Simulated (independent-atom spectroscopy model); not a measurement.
# X-ray reflectivity of ZrN / PbS / HfN / SiO₂

Simulated: specular X-ray reflectivity by Parratt recursion with Névot-Croce roughness and Henke factors; no beam divergence or background; θ is the grazing angle of incidence, not 2θ. Photon energy 17479.3 eV; layers from the top.

```
layer  density (g/cm³)  thickness (nm)  roughness of its top (nm)
  ZrN             6.89            35.2                       0.84
  PbS             6.73            38.7                       0.91
  HfN               12            18.6                       0.41
 SiO₂              2.2       substrate                       0.44
```

(θ (°), log₁₀ R): (0.060, 0.00), (0.070, -0.01), (0.080, -0.01), (0.090, -0.01), (0.100, -0.01), (0.110, -0.01), (0.120, -0.01), (0.130, -0.02), (0.140, -0.02), (0.150, -0.03), (0.160, -0.11), (0.170, -0.69), (0.180, -0.60), (0.190, -1.37), (0.200, -1.56), (0.210, -0.83), (0.220, -2.33), (0.230, -1.50), (0.240, -2.24), (0.250, -1.35), (0.260, -3.14), (0.270, -1.50), (0.280, -4.09), (0.290, -1.84), (0.300, -2.40), (0.310, -2.85), (0.320, -2.06), (0.330, -3.45), (0.340, -1.91), (0.350, -2.81), (0.360, -2.21), (0.370, -2.88), (0.380, -2.82), (0.390, -3.16), (0.400, -2.73), (0.410, -3.58), (0.420, -2.47), (0.430, -3.29), (0.440, -2.46), (0.450, -3.36), (0.460, -2.81), (0.470, -3.42), (0.480, -3.58), (0.490, -4.32), (0.500, -3.14), (0.510, -4.13), (0.520, -2.91), (0.530, -3.31), (0.540, -3.05), (0.550, -3.26)

The reflectivity stays below one half from 0.17° on. Away from its ends the grid shows 17 minima deeper than 0.02 in log₁₀ R, and log₁₀ R is -3.3 at 0.55°. Above the critical angle this step would barely resolve the fastest fringes.
